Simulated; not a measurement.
CdIn$_{2}$S$_{4}$:
```
CELL_PARAMETERS angstrom
      0.00000     5.42470     5.42470
      5.42470     0.00000     5.42470
      5.42470     5.42470     0.00000
ATOMIC_POSITIONS crystal
  Cd 0.50000 0.50000 0.50000
  Cd 0.75000 0.75000 0.75000
  In 0.12500 0.12500 0.12500
  In 0.62500 0.12500 0.12500
  In 0.12500 0.12500 0.62500
  In 0.12500 0.62500 0.12500
  S  0.88427 0.88427 0.88427
  S  0.90282 0.36573 0.36573
  S  0.88427 0.88427 0.34718
  S  0.36573 0.90282 0.36573
  S  0.34718 0.88427 0.88427
  S  0.36573 0.36573 0.36573
  S  0.88427 0.34718 0.88427
  S  0.36573 0.36573 0.90282
```

Relaxed with PBEsol. Special points in fractions of this cell's reciprocal vectors: Γ (0.000, 0.000, 0.000); X (0.500, 0.000, 0.500); U (0.625, 0.250, 0.625); K (0.375, 0.375, 0.750); L (0.500, 0.500, 0.500); W (0.500, 0.250, 0.750).

Question: List the band energies nearest the valence-band maximum at these points for plane-wave PAW PBEsol.

Answer: In eV from the valence-band maximum; about four levels below and three above (degenerate sets whole), none deeper than 8.9 eV; points with the same levels are listed once.

```json
[
 {"k": "Γ", "below": "-0.20 -0.20 -0.13 -0.13 -0.13", "above": "1.18 1.90 1.90 1.90"},
 {"k": "X", "below": "-0.39 -0.39 -0.14 -0.14", "above": "3.27 3.27 3.52 3.52"},
 {"k": "U", "below": "-0.80 -0.57 -0.34 -0.03", "above": "3.22 3.40 3.46"},
 {"k": "L", "below": "-0.36 -0.36 -0.05 -0.05", "above": "2.84 2.98 2.98"},
 {"k": "W", "below": "-0.75 -0.75 -0.24 -0.24", "above": "3.39 3.39 3.54 3.54"}
]
```

Space group Fd-3m (spinel). Symmetry was held in the PBEsol relaxation. Spin–orbit coupling is left out wherever it is not named.

Potentials: the later of the program's two PAW sets.
